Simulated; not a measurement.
SnC:
```yaml
crystal:
  lattice:
    - [0.00000, 2.51688, 2.51688]
    - [2.51688, 0.00000, 2.51688]
    - [2.51688, 2.51688, 0.00000]
  atoms:
    - { symbol: Sn, position: [0.00000, 0.00000, 0.00000] }
    - { symbol: C, position: [0.25000, 0.25000, 0.25000] }
```

Relaxed with PBEsol. Special points in fractions of this cell's reciprocal vectors: Γ (0.000, 0.000, 0.000); X (0.500, 0.000, 0.500); U (0.625, 0.250, 0.625); K (0.375, 0.375, 0.750); L (0.500, 0.500, 0.500); W (0.500, 0.250, 0.750).

Problem. List the band energies nearest the valence-band maximum at these points for PBEsol in a plane-wave PAW code.

Solution. In eV from the valence-band maximum; about four levels below and three above (degenerate sets whole), none deeper than 8.9 eV; … stands for higher levels left out; points with the same levels are listed once.

| k | below | above |
|---|---|---|
| Γ | 0.00 0.00 0.00 | 0.77 … |
| X | -7.42 -3.09 -3.09 | 1.20 3.32 9.18 |
| U | -7.19 -4.66 -2.55 | 2.51 5.23 8.56 |
| L | -7.67 -1.21 -1.21 | 2.16 6.45 6.45 |
| W | -7.16 -4.20 -4.01 | 4.25 5.60 6.79 |

Space group F-43m (zinc blende). The start of the workflow was typed in or built on a structure type; neither database checked (COD, Materials Project) lists it. Whether it is the stable phase at ambient conditions was not checked. Symmetry was held in the PBEsol relaxation; of distortions, only those at the zone centre were tested. Its formation energy is positive at this level, so the cell may be metastable or incomplete. Scalar-relativistic: spin–orbit coupling is off unless named, which matters more the heavier the elements.

Potentials: the earlier of the program's two PAW sets. The files were generated under PBE; for other functionals the program regenerates the frozen cores, and for LDA and PBEsol the local potential too.
